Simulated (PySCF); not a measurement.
A molecule has these computed properties:

| Quantity | Result |
|---|---|
| orbital gap (PBE/def2-TZVPD, PySCF; gas phase, geometry B3LYP-D3(BJ)/def2-TZVPD) | 1.96 eV |
| dipole moment (PBE0/def2-TZVPD, PySCF; gas phase, geometry B3LYP-D3(BJ)/def2-TZVPD) | 3.98 D |
| orbital gap (B3LYP/def2-TZVPD, PySCF; gas phase, geometry PBE-D3(BJ)/def2-TZVPD) | 3.65 eV |
| mean static polarisability (PBE/def2-TZVPD, PySCF; gas phase, geometry B3LYP-D3(BJ)/def2-TZVPD) | 47.1 bohr³ |
| mean static polarisability (PBE0/def2-TZVPD, PySCF; gas phase, geometry PBE-D3(BJ)/def2-TZVPD) | 44.6 bohr³ |
| highest occupied level (PBE0/def2-TZVPD, PySCF; gas phase, geometry B3LYP-D3(BJ)/def2-TZVPD) | -8.04 eV |
| highest occupied level (B3LYP/def2-TZVPD, PySCF; gas phase, geometry PBE-D3(BJ)/def2-TZVPD) | -7.84 eV |
| dipole moment (PBE/def2-TZVPD, PySCF; gas phase, geometry B3LYP-D3(BJ)/def2-TZVPD) | 3.33 D |
| highest occupied level (PBE/def2-TZVPD, PySCF; gas phase, geometry B3LYP-D3(BJ)/def2-TZVPD) | -6.80 eV |

### Question
Identify it.
A. AuCl (SMILES [Cl][Au])
B. HClSe (SMILES Cl[SeH])
C. ClMg+ (SMILES [Mg+][Cl])
D. HAlClF (SMILES [F][AlH][Cl])

### Answer
A, AuCl (SMILES [Cl][Au]). The others differ: ClMg+ (SMILES [Mg+][Cl]) has highest occupied level -12.69 eV (PBE/def2-TZVPD, PySCF; gas phase, geometry PBE0-D3(BJ)/def2-TZVPD) and mean static polarisability 31.2 bohr³ (PBE/def2-TZVPD, PySCF; gas phase, geometry PBE0-D3(BJ)/def2-TZVPD); HAlClF (SMILES [F][AlH][Cl]) has orbital gap 6.07 eV (PBE/def2-TZVPD, PySCF; gas phase, geometry PBE-D3(BJ)/def2-TZVP) and dipole moment 1.26 D (PBE/def2-TZVPD, PySCF; gas phase, geometry PBE-D3(BJ)/def2-TZVP); HClSe (SMILES Cl[SeH]) has dipole moment 1.35 D (PBE/def2-TZVPD, PySCF; gas phase, geometry B3LYP-D3(BJ)/def2-TZVP) and orbital gap 2.40 eV (PBE/def2-TZVPD, PySCF; gas phase, geometry B3LYP-D3(BJ)/def2-TZVP).
